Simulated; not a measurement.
Input file for the program:

Input:
```yaml
crystal:
  lattice:
    - [0.0, 2.2899337336, 2.2899337336]
    - [2.2899337336, 0.0, 2.2899337336]
    - [2.2899337336, 2.2899337336, 0.0]
  atoms:
    - { symbol: O, position: [0.0, 0.0, 0.0] }
    - { symbol: Li, position: [0.25, 0.25, 0.25] }
    - { symbol: Li, position: [0.75, 0.75, 0.75] }
kpoints:
  mp_grid: { grid: [10, 10, 10] }
  band_path:
    path:
      - [[0.0, 0.0, 0.0], [0.5, 0.0, 0.5], [0.625, 0.25, 0.625]]  # Γ-X-U
      - [[0.375, 0.375, 0.75], [0.0, 0.0, 0.0], [0.5, 0.5, 0.5], [0.5, 0.25, 0.75], [0.5, 0.0, 0.5]]  # K-Γ-L-W-X
      - [VBM, CBM]
    npoints: 18
basis: { xc_grid: 2 }
hamiltonian:
  xc: pbesol
  pseudopotentials: { kind: paw }
scf:
  n_extra_bands: 8
  convergence: { dr2_threshold: 0.0000000001 }
  occupations: { method: fixed }
checkpoint: { write: static.run }
output:
  forces: true
  stress: true
  eigenvalues: true
  cutoff_correction: 700 eV
  dos:
    e_range: [-15.0, 12.0]
    de: 0.05
    nscf_kmesh: { grid: [16, 16, 16] }
    projected: { site_lists: { cell: [Li, O] } }
```

Output (shortened):

```
Pseudopotential: O, paw, valence charge 6
Pseudopotential: Li, paw, valence charge 3
Functional definition: PBEsol
Crystal: 3 atoms, lattice volume = 24.016 Å³
Basis set: ecut = 420 eV, 459 PW (Γ), exchange–correlation on 48×48×48 points (8 copies of the dense FFT grid, shifted against one another)
Bands: 14, of which v1, the nominal top of the filled ones, is band 6 counted from 1 (5 counted from 0)
Symmetry: 48 space group operations
Space group: Fm-3m (ITA 225), of the structure as read, at distance tolerance 2.9e-5 Å
k-points: 47 of 1000
SCF iter   1: F=—  HF=-969.891761 eV  |F-HF|=—  |Δ(HF+E_count)|=         —  Δρ=1.32e-2  dr2=3.56e-2  ethr=1.77e-3  ⟨swp⟩=4.0  Hψ=2903  notcnv=0  defer=256
preconditioner: auto → none
SCF iter   2: F=—  HF=-969.884192 eV  |F-HF|=—  |Δ(HF+E_count)|=   7.57e-3  Δρ=8.24e-3  dr2=1.19e-2  ethr=2.96e-4  ⟨swp⟩=2.9  Hψ=1313  notcnv=0  defer=272
SCF iter   3: F=—  HF=-969.880797 eV  |F-HF|=—  |Δ(HF+E_count)|=   3.39e-3  Δρ=1.05e-3  dr2=1.44e-4  ethr=9.89e-5  ⟨swp⟩=2.5  Hψ=780  notcnv=0  defer=262
SCF iter   4: F=—  HF=-969.880649 eV  |F-HF|=—  |Δ(HF+E_count)|=   1.48e-4  Δρ=1.59e-4  dr2=2.29e-6  ethr=1.20e-6  ⟨swp⟩=2.0  Hψ=896  notcnv=0  defer=241
SCF iter   5: F=—  HF=-969.880638 eV  |F-HF|=—  |Δ(HF+E_count)|=   1.16e-5  Δρ=2.07e-5  dr2=1.11e-7  ethr=1.91e-8  ⟨swp⟩=2.2  Hψ=716  notcnv=0  defer=129
SCF iter   6: F=—  HF=-969.880638 eV  |F-HF|=—  |Δ(HF+E_count)|=   6.01e-7  Δρ=2.61e-6  dr2=1.67e-9  ethr=9.26e-10  ⟨swp⟩=2.1  Hψ=703  notcnv=0  defer=129
SCF iter   7: F=-969.880638 eV  HF=-969.880638 eV  |F-HF|=2.05e-12  |Δ(HF+E_count)|=  2.53e-10  Δρ=1.58e-7  dr2=5.73e-12  ethr=1.00e-12  ⟨swp⟩=8.9  Hψ=2833  notcnv=0
SCF 1 converged in 7 iterations: F = -969.880638 eV  dr2 = 5.73e-12
NSCF: frozen V_eff on 16 k-points
NSCF: frozen V_eff on 16 k-points
NSCF: frozen V_eff on 16 k-points
NSCF: frozen V_eff on 11 k-points
NSCF: frozen V_eff on 5 k-points
NSCF: frozen V_eff on 11 k-points
NSCF: frozen V_eff on 9 k-points
NSCF: frozen V_eff on 5 k-points
NSCF: frozen V_eff on 9 k-points
NSCF: frozen V_eff on 4 k-points
NSCF: frozen V_eff on 6 k-points
NSCF: frozen V_eff on 4 k-points
NSCF: frozen V_eff on 6 k-points
NSCF: frozen V_eff on 4 k-points
NSCF: frozen V_eff on 129 k-points
NSCF: frozen V_eff on 145 k-points
SCF converged after 7 iterations
Free energy (F): -969.880638 eV
Harris-Foulkes:  -969.880638 eV  (|F-HF|=2.05e-12)
Internal energy: -969.880638 eV  (E = F + TS)
E sigma→0 (E₀):  -969.880638 eV
Estimated correction to a cutoff of 700 eV: -0.007016 eV
Fermi energy:    2.991471 eV
--- Per-component energies (eV) ---
  E_band       = -170.168101
  E_kinetic    = 222.376338
  E_local      = -560.072340  (includes V_loc(G=0)·N_el)
  E_nonlocal   = -17.581169
  E_hartree    = 184.073738
  E_xc         = -96.250762
  E_vxc        = -123.940406  (∫ρ·V_xc dr)
  E_paw        = -191.643900  (= ΣΔE_a)
  E_vpaw       = -59.100624  (= ΣTr[D̂ρ^β])
  E_aug_tail   = 0.002575  (compensation charges beyond the density's cutoff)
  E_ewald      = -510.820407
  E_core_change = 0.035288  (= ΣΔE_core)
  E_smearing   =  0.000000  (= −TS)
  E_closure    = 0.000000  (closes the sum)
  Σ components = -969.880638   (vs F -969.880638, Δ=0.00e0)
  [band-id]    e_kinetic+e_local+e_nonlocal+2·e_hartree+e_vxc+e_vpaw+e_augmentation_tail = -170.168150   (vs E_band -170.168101, Δ=-4.95e-5)
--- Forces (eV/Å), atoms counted from 1 ---
  atom   1  O      0.00000000     0.00000000     0.00000000
  atom   2  Li     0.00000000     0.00000000     0.00000000
  atom   3  Li     0.00000000     0.00000000     0.00000000
  max |Σ_I F_I| component: 6.48e-17 eV/Å
--- Stress (GPa, compression-positive) ---
       -0.004633       0.000000       0.000000
        0.000000      -0.004633       0.000000
        0.000000       0.000000      -0.004633
  P = ⅓ Tr σ = -0.0046 GPa (-0.046 kbar)
--- Band table (eV; the first three rows and the last of 47) ---
  k-point 0: bands = ["-39.2383", "-38.8597", "-12.3975", "2.9915", "2.9915", "2.9915", "8.3357", "14.9603", "14.9603", "14.9603", "22.1164", "22.1164", "22.1164", "24.4545"]
  k-point 1: bands = ["-39.2274", "-38.8676", "-12.3783", "2.6372", "2.9404", "2.9404", "8.6108", "14.9911", "15.1103", "15.1103", "21.0642", "21.0642", "22.4696", "26.0029"]
  k-point 2: bands = ["-39.1965", "-38.8907", "-12.3260", "1.8268", "2.8161", "2.8161", "9.3051", "14.9444", "15.3855", "15.3855", "20.0486", "20.0486", "23.4085", "28.3386"]
  k-point 46: bands = ["-39.0462", "-39.0082", "-12.1193", "1.1111", "1.4271", "1.4833", "9.8064", "13.8884", "17.0956", "17.4900", "20.4759", "22.3898", "25.8307", "27.5326"]
```

Cost: roughly 4 core-seconds on shared cores.

The PBEsol relaxation kept the symmetry of its start.

Potentials: the later of the program's two PAW sets.

The program is a plane-wave DFT code.
